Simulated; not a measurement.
A run. Input:

Input:
```yaml
crystal:
  lattice:
    - [2.1692391202, -5.4217318921, 0.0]
    - [2.1692391202, 5.4217318921, 0.0]
    - [0.0, 0.0, 4.0658319656]
  atoms:
    - { symbol: Y, position: [0.8614662288, 0.1385337712, 0.25] }
    - { symbol: Y, position: [0.1385337712, 0.8614662288, 0.75] }
    - { symbol: Ga, position: [0.5748439053, 0.4251560947, 0.25] }
    - { symbol: Ga, position: [0.4251560947, 0.5748439053, 0.75] }
kpoints:
  mp_grid: { grid: [10, 10, 10] }
  band_path:
    path:
      - [[0.0, 0.0, 0.0], [-0.5, 0.5, 0.0], [-0.2900201571, 0.7099798429, 0.0]]  # Γ-Y-C_0
      - [[0.2900201571, 0.2900201571, 0.0], [0.0, 0.0, 0.0], [0.0, 0.0, 0.5], [0.2900201571, 0.2900201571, 0.5]]  # Σ_0-Γ-Z-A_0
      - [[-0.2900201571, 0.7099798429, 0.5], [-0.5, 0.5, 0.5], [-0.5, 0.5, 0.0]]  # E_0-T-Y
      - [[0.0, 0.0, 0.0], [0.0, 0.5, 0.0], [0.0, 0.5, 0.5], [0.0, 0.0, 0.5], [-0.5, 0.5, 0.5]]  # Γ-S-R-Z-T
    npoints: 10
hamiltonian:
  xc: r2scan
  pseudopotentials: { kind: paw }
scf:
  n_extra_bands: 8
  convergence: { dr2_threshold: 0.0000000001 }
  occupations: { method: gaussian, width: 0.1 }
checkpoint: { write: metal.run }
output:
  forces: true
  stress: true
  eigenvalues: true
  cutoff_correction: 700 eV
  dos:
    e_range: [-15.0, 12.0]
    de: 0.05
    nscf_kmesh: { grid: [15, 15, 15] }
    projected: { site_lists: { cell: [Ga, Y] } }
```

Output (shortened):

```
Pseudopotential: Y, paw, valence charge 11
Pseudopotential: Ga, paw, valence charge 13
Functional definition: r2SCAN
Crystal: 4 atoms, lattice volume = 95.637 Å³
Basis set: ecut = 500 eV, 2423 PW (Γ), exchange–correlation on 180×180×120 points (64 copies of the dense FFT grid, shifted against one another)
Bands: 32, of which v1, the nominal top of the filled ones, is band 24 counted from 1 (23 counted from 0)
Symmetry: 8 space group operations
Space group: Cmcm (ITA 63), of the structure as read, at distance tolerance 4.6e-5 Å
k-points: 186 of 1000
SCF iter   1: F=—  HF=-15303.059436 eV  |F-HF|=—  |Δ(HF+E_count)|=         —  Δρ=9.05e-3  dr2=1.89e-1  dr2_τ=1.26e-2  ethr=1.77e-3  ⟨swp⟩=5.7  Hψ=23258  notcnv=0  defer=64
preconditioner: auto → Kerker (q_TF=auto, 2.432 Å⁻¹)
SCF iter   2: F=—  HF=-15303.086723 eV  |F-HF|=—  |Δ(HF+E_count)|=   2.73e-2  Δρ=4.66e-3  dr2=6.46e-2  dr2_τ=5.57e-4  ethr=3.95e-4  ⟨swp⟩=2.0  Hψ=11522  notcnv=0  defer=382
SCF iter   3: F=—  HF=-15303.076906 eV  |F-HF|=—  |Δ(HF+E_count)|=   9.82e-3  Δρ=2.87e-3  dr2=2.09e-2  dr2_τ=2.13e-4  ethr=1.34e-4  ⟨swp⟩=2.9  Hψ=8654  notcnv=0  defer=382
SCF iter   4: F=—  HF=-15303.073159 eV  |F-HF|=—  |Δ(HF+E_count)|=   3.75e-3  Δρ=6.57e-4  dr2=3.83e-4  dr2_τ=1.69e-5  ethr=4.35e-5  ⟨swp⟩=3.0  Hψ=10052  notcnv=0  defer=382
SCF iter   5: F=—  HF=-15303.073411 eV  |F-HF|=—  |Δ(HF+E_count)|=   2.52e-4  Δρ=2.15e-4  dr2=1.20e-4  dr2_τ=2.73e-6  ethr=7.98e-7  ⟨swp⟩=2.0  Hψ=9692  notcnv=0  defer=382
SCF iter   6: F=—  HF=-15303.073446 eV  |F-HF|=—  |Δ(HF+E_count)|=   3.53e-5  Δρ=6.98e-5  dr2=7.86e-6  dr2_τ=1.12e-7  ethr=2.50e-7  ⟨swp⟩=2.0  Hψ=6715  notcnv=0  defer=382
SCF iter   7: F=—  HF=-15303.073454 eV  |F-HF|=—  |Δ(HF+E_count)|=   8.44e-6  Δρ=2.89e-5  dr2=1.61e-6  dr2_τ=1.81e-8  ethr=1.64e-8  ⟨swp⟩=2.0  Hψ=8703  notcnv=0  defer=382
SCF iter   8: F=—  HF=-15303.073453 eV  |F-HF|=—  |Δ(HF+E_count)|=   9.37e-7  Δρ=6.37e-6  dr2=3.10e-8  dr2_τ=2.13e-9  ethr=3.34e-9  ⟨swp⟩=2.0  Hψ=10099  notcnv=0  defer=382
SCF iter  11: F=-15303.073453 eV  HF=-15303.073453 eV  |F-HF|=1.64e-11  |Δ(HF+E_count)|=  3.80e-10  Δρ=1.88e-7  dr2=4.88e-11  dr2_τ=2.52e-12  ethr=1.00e-12  ⟨swp⟩=9.2  Hψ=22576  notcnv=0
SCF 1 converged in 11 iterations: F = -15303.073453 eV  dr2 = 4.88e-11
NSCF: frozen V_eff on 114 k-points
NSCF: frozen V_eff on 512 k-points
SCF converged after 11 iterations
Free energy (F): -15303.073453 eV
Harris-Foulkes:  -15303.073453 eV  (|F-HF|=1.64e-11)
Internal energy: -15303.058058 eV  (E = F + TS)
E sigma→0 (E₀):  -15303.065756 eV
Entropy (-TS):   -0.015395 eV (-3.849 meV/atom)
Estimated correction to a cutoff of 700 eV: -0.005373 eV
Fermi energy:    10.078020 eV
--- Per-component energies (eV) ---
  E_band       = -299.245200
  E_kinetic    = 840.841080
  E_local      = -5209.873929  (includes V_loc(G=0)·N_el)
  E_nonlocal   = 945.162538
  E_hartree    = 2297.774615
  E_xc         = -463.227309
  E_vxc        = -566.754152  (∫ρ·V_xc dr)
  E_paw        = -9682.925856  (= ΣΔE_a)
  E_vpaw       = -935.074051  (= ΣTr[D̂ρ^β])
  E_aug_tail   = -0.000070  (compensation charges beyond the density's cutoff)
  E_vtau       = 30.904086  (kinetic-family band-sum trace: ∫τ·v_τ [+ j·A + Jᵃ·Aᵃ] dr)
  E_ewald      = -4029.195081
  E_core_change = -1.614047  (= ΣΔE_core)
  E_smearing   = -0.015395  (= −TS)
  E_closure    =  0.000000  (closes the sum)
  Σ components = -15303.073453   (vs F -15303.073453, Δ=0.00e0)
  [band-id]    e_kinetic+e_local+e_nonlocal+2·e_hartree+e_vxc+e_vpaw+e_augmentation_tail+e_vtau = -299.245268   (vs E_band -299.245200, Δ=-6.82e-5)
--- Forces (eV/Å), atoms counted from 1 ---
  atom   1  Y      0.00000000     0.00001149     0.00000000
  atom   2  Y      0.00000000    -0.00001149     0.00000000
  atom   3  Ga     0.00000000     0.00020236     0.00000000
  atom   4  Ga     0.00000000    -0.00020236     0.00000000
  max |Σ_I F_I| component: 0.00e0 eV/Å
--- Stress (GPa, compression-positive) ---
       -0.000175       0.000000       0.000000
        0.000000       0.000162       0.000000
        0.000000       0.000000      -0.001709
  P = ⅓ Tr σ = -0.0006 GPa (-0.006 kbar)
--- Band table (eV; the first three rows and the last of 186) ---
  k-point 0: bands = ["-34.0607", "-34.0212", "-13.5469", "-13.3996", "-13.3694", "-13.3526", "-13.2555", "-13.2355", "-4.6128", "-4.5326", "-4.4748", "-4.4709", "-4.3956", "-4.3060", "-4.2992", "-4.2789", "-4.2629", "-4.1899", "1.1535", "5.4213", "8.4402", …
  k-point 1: bands = ["-34.0593", "-34.0217", "-13.5391", "-13.3977", "-13.3762", "-13.3529", "-13.2618", "-13.2490", "-4.6135", "-4.5188", "-4.4749", "-4.4685", "-4.4010", "-4.3011", "-4.2991", "-4.2783", "-4.2712", "-4.1917", "1.2588", "5.4643", "8.5175", …
  k-point 2: bands = ["-34.0553", "-34.0234", "-13.5166", "-13.3931", "-13.3923", "-13.3542", "-13.2851", "-13.2801", "-4.6095", "-4.4850", "-4.4771", "-4.4622", "-4.4127", "-4.2980", "-4.2921", "-4.2913", "-4.2763", "-4.1986", "1.5705", "5.5053", "8.1498", …
  k-point 185: bands = ["-34.0362", "-34.0362", "-13.5397", "-13.5397", "-13.3679", "-13.3679", "-13.2615", "-13.2615", "-4.5371", "-4.5371", "-4.4443", "-4.4443", "-4.3670", "-4.3670", "-4.2842", "-4.2842", "-4.2502", "-4.2502", "3.9514", "3.9514", "7.1645", …
```

Cost: about 3 core-minutes (a rough figure) on shared cores.

The first step of the workflow began from a Materials Project structure, measured or hypothetical; the Crystallography Open Database files this formula in space group No. 63, but the cells were not matched. Whether it is the stable phase at ambient conditions was not checked. The r²SCAN relaxation kept the symmetry of its start; whether a distortion lowers the energy is not shown. The run is not spin-polarised. Spin–orbit coupling is left out wherever it is not named.

Potentials: the later of the program's two PAW sets.

The program is a plane-wave DFT code.
